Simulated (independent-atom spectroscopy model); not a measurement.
MoPt₂: ion backscattering

Material: MoPt₂, density 18.216 g/cm³ (from a cell in the Crystallography Open Database). Calculated for a thin film: kinematic factor at the mean atomic weight, Rutherford cross section in the laboratory frame with L'Ecuyer screening, area = atoms × cross section. Energy loss, isotope splitting and nuclear resonances are left out, resolution is ideal, and atoms about as light as the ion give no peak.

Conditions: 0.2 MeV ¹H ions, scattering angle 170°.

```tsv
energy (keV)	assignment	relative intensity	kinematic factor	cross section (b/sr)
191.8	Mo	15.2	0.9592	55.9
195.9	Pt	100.0	0.9797	184
```

Question: How do the shares of the listed intensity compare with the atomic fractions?

Answer: Pt: 86.8 % of the intensity, 66.7 % of the atoms; Mo: 13.2 % of the intensity, 33.3 % of the atoms. The Rutherford cross section grows roughly as Z².
